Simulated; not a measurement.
The relaxed structure here is a generated cell of Zr: the first start was made by placing the elements on the sites of a structure type, and the end was not matched to a known phase here, so it may be hypothetical. Known forms of Zr include space group No. 194.

A relaxed structure of Zr. Space group Pm-3m (No. 221), simple cubic type. Computed with PBEsol (plane waves to 420 eV, PAW, scalar-relativistic).

```xyz
1
Lattice="2.8634 0.0000 0.0000 0.0000 2.8634 0.0000 0.0000 0.0000 2.8634" Properties=species:S:1:pos:R:3 pbc="T T T"
Zr     0.0000     0.0000     0.0000
```

For Zr, the volume per atom is 23.48 Å³ and the band gap is zero (metallic). The density of states at the Fermi level comes out as about 1.4 states/eV/atom (0.05 eV Fermi–Dirac broadening, 16×16×16 k-mesh) and the shortest distances is Zr–Zr 2.86 Å. The k-mesh is 16×16×16.

Band energies at high-symmetry points (eV from the Fermi level; labels of this space group; no spin-orbit coupling), from −5 eV up to 2.3 eV:

| point | energies |
|---|---|
| Γ | -1.78 -1.78 |
| X | -2.01 -0.89 0.53 |
| M | -3.24 -0.26 |
| R | -1.66 -1.66 -1.66 |

No spin polarisation in the result.

The run could not lose the symmetry of its start, so the end can be a saddle point.
